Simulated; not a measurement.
TiS2:
Space group P-3m1 (No. 164); a = b = 3.4148 Å, c = 5.7891 Å, α = β = 90.00°, γ = 120.00°

| atom | site | symmetry | x | y | z |
|---|---|---|---|---|---|
| Ti | 1a | -3m. | 0.0000 | 0.0000 | 0.0000 |
| S | 2d | 3m. | 0.3333 | 0.6667 | 0.2421 |

Relaxed with r²SCAN+D4. 

HSE06 on this cell (PAW) gives a gap of 0.65 eV. What does r²SCAN+D4 give?

0.17 eV.

Cost on shared cores: the r²SCAN+D4 run (SCF on a 9×9×5 mesh, then bands and DOS) very roughly 30 core-seconds, the HSE06 run (SCF on 7×7×4, then a few points) around 2.8 core-minutes (rough); the tasks are unlike.

The r²SCAN+D4 relaxation kept the symmetry of its start; phonons on a q-mesh show no instability. The run is not spin-polarised.

Potentials: the later of the program's two PAW sets.

The program is a plane-wave DFT code.
